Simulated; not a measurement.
Ti$_{3}$C$_{2}$Cl$_{2}$:
```
CELL_PARAMETERS angstrom
      3.17509     0.00000     0.00000
     -1.58754     2.74971     0.00000
      0.00000     0.00000    42.00000
ATOMIC_POSITIONS crystal
  Cl 0.00000 0.00000 0.40513
  Ti 0.33333 0.66667 0.44555
  C  0.66667 0.33333 0.46987
  Ti 0.00000 0.00000 0.50000
  C  0.33333 0.66667 0.53013
  Ti 0.66667 0.33333 0.55445
  Cl 0.00000 0.00000 0.59487
```
The layer is periodic in x and y and isolated along z.

Relaxed with r²SCAN+D4.

Problem. All from r²SCAN+D4 in a plane-wave PAW code, unless another level is named. Give the electronic character.

Solution. metallic.

Problem. And the work function?

Solution. 4.50 eV.

Space group P-3m1 (M3X2T2 MXene-type). The layer was typed in or built on a layer type; whether it exists free-standing was not checked. The cell was relaxed with r²SCAN+D4 under the symmetry of its start; its stability against distortions is not shown here. The run is not spin-polarised. Without spin polarisation and U, an open-shell compound can come out a false metal.

Potentials: the later of the program's two PAW sets.
